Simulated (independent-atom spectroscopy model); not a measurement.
## SnH₄N₂F₂: electron backscattering and penetration

Material: SnH₄N₂F₂, density 3.681 g/cm³ (from a cell in the Crystallography Open Database). Monte Carlo simulation with 6000 electron tracks, free-atom Dirac elastic cross sections and the Joy-Luo stopping power; no straggling, secondaries or channelling.

Beam tilt 0° from the normal.

```
beam (keV)  backscatter coefficient  mean exit energy / beam energy  depth holding 99 % of tracks (nm)  median deposition depth (nm)  radius holding 90 % of exits (nm)
         3                     0.26                            0.68                                120                            39                                 61
         5                     0.27                            0.67                                260                            85                                140
        30                     0.30                            0.68                               4800                          1500                               2800
```

Run: 1.0 s of CPU time on 1 thread of Intel(R) Xeon(R) Processor @ 2.60GHz (shared host), peak memory 0.87 GiB.
